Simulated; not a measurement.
How far is this SnSe3 from the hull?

Level of theory: DFT PBE, scalar-relativistic, plane waves, PAW. Settings: cutoff 420 eV, Γ-centred meshes spaced at most about 0.3 Å⁻¹, and about 0.25 Å⁻¹ or finer for metals (2π included), Gaussian smearing. No spin polarisation.

Formation energies are uncorrected and refer to the elements' standard structures at the same level. The references include grey tin.

Temperature and zero-point effects are left out. Weakly bound directions are ill-defined at this level, which has no dispersion term (SnSe2 P-3m1). The reference form of Se is held partly by dispersion forces, which this level lacks.

The competitors are the elements and 3 reference phases of this chemical system (from databases or known types: Sn3Se, SnSe, SnSe2), relaxed at the same level; other known phases may be missing.

The candidate was reached from: NbIr3 type (Pm-3m).

```
Sn Se
1.0
     4.52469    0.00000    0.00000
     0.00000    4.52469    0.00000
     0.00000    0.00000    4.52469
Sn Se
1 3
Direct
  0.00000 0.00000 0.00000
  0.00000 0.50000 0.50000
  0.50000 0.00000 0.50000
  0.50000 0.50000 0.00000
```

Task: Is it stable, and against what?

Result: Not stable. Its formation energy is 0.340 eV/atom. The lowest competing mixture at this composition is this:

```
phase      space group   source  share of atoms  ΔE_f (eV/atom)
   Se                -  element          0.2500           0.000
SnSe2  P-3m1 (No. 164)      COD          0.7500          -0.342
```

The mixture lies at -0.257 eV/atom, and the candidate lies 0.60 eV/atom above it. The candidate matches no cell in the subsets of the Crystallography Open Database and the Materials Project at hand. A phase this far over the hull is unlikely to be made.
